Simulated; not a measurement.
**Trial structures of Na₂PtH₆**

Na₂PtH₆ was placed in 4 structures, taken from a database of computed structures, borrowed from other compounds or built from prototypes, and relaxed with PBEsol and then r2SCAN+rVV10, symmetry kept. Energies are static, from a final single point; gaps are the least over its mesh and special points. Computed values for non-magnetic cells; some structures come from databases, others from prototypes and may be hypothetical.

```tsv
start	ends in	volume (Å³/atom)	energy, r2SCAN+rVV10 (meV/atom)	gap, r2SCAN+rVV10 (eV)	shaken (PBEsol)
Ti2Si6Mo type (No. 21)	Cmmm	12.22	143	2.57	not tested
database cell Fm-3m (9 atoms)	Fm-3m	10.39	0	3.87	not tested
Ce2Ge6Pd type (No. 38)	Amm2	11.10	445	metal	not tested
In2Ni6C type (No. 123)	P4/mmm	10.06	413	metal	not tested
```
Energies count from the lowest cell; the last column tells what a randomly displaced small cell does when relaxed without symmetry, which tests only the distortions that fit it.

Of the symmetric cells the lowest is the one started from database cell Fm-3m (9 atoms), which ends in Fm-3m (No. 225), 143 meV an atom below the next (Ti2Si6Mo type (No. 21)). Other structures, not tried here, could lie lower.

The cells in order of energy (the first three):
- database cell Fm-3m (9 atoms): Fm-3m, 10.39 Å³ an atom. Around Na lie 12 H at 2.55 Å; around H lie 1 Pt at 1.64 Å and 4 Na at 2.55 Å; around Pt lie 6 H at 1.64 Å.
- Ti2Si6Mo type (No. 21): Cmmm, 12.22 Å³ an atom. Around Na lie 4 H at 2.24 Å; around H lie 1 Pt at 1.64 Å; around H lie 1 Pt at 1.62 Å and 2 Na at 2.24 Å; around Pt lie 6 H at 1.62–1.64 Å.
- In2Ni6C type (No. 123): P4/mmm, 10.06 Å³ an atom. Na is surrounded by 8 H at 2.31–2.51 Å; H is surrounded by 1 Pt at 1.65 Å and 4 H at 2.37 Å and 4 Na at 2.51 Å; H is surrounded by 2 Pt at 1.71 Å and 8 H at 2.37–2.41 Å; H is surrounded by 4 Na at 2.31 Å and 4 H at 2.41 Å; Pt is surrounded by 6 H at 1.65–1.71 Å.

The lowest symmetric cell:
```
Na H Pt
1.0
     0.00000    3.60264    3.60264
     3.60264    0.00000    3.60264
     3.60264    3.60264    0.00000
Na H Pt
2 6 1
Direct
  0.75000 0.75000 0.75000
  0.25000 0.25000 0.25000
  0.77279 0.77279 0.22721
  0.22721 0.77279 0.22721
  0.77279 0.22721 0.22721
  0.22721 0.22721 0.77279
  0.77279 0.22721 0.77279
  0.22721 0.77279 0.77279
  0.00000 0.00000 0.00000
```

No spin-orbit coupling is included; it can move band edges with weight on the heavy atoms by tenths of an eV.

Wall-clock times with 9 atoms in the input: r2SCAN+rVV10 single point (4 runs), 6.2 to 26 s each; PBEsol relaxation (4 runs), 5.6 s to 1.9 min each; r2SCAN+rVV10 relaxation (4 runs), 17 s to 5.7 min each. They ran on 4 threads of various Arm Neoverse and Intel Xeon processors. Launch command: `dft run input.yaml --threads 4 --pin off --max-ram 4608MiB --backend cpu --events-out ev --progress --plain --runs-dir out`. This isn't a like-for-like benchmark. The hosts were shared, and the program was a development build.
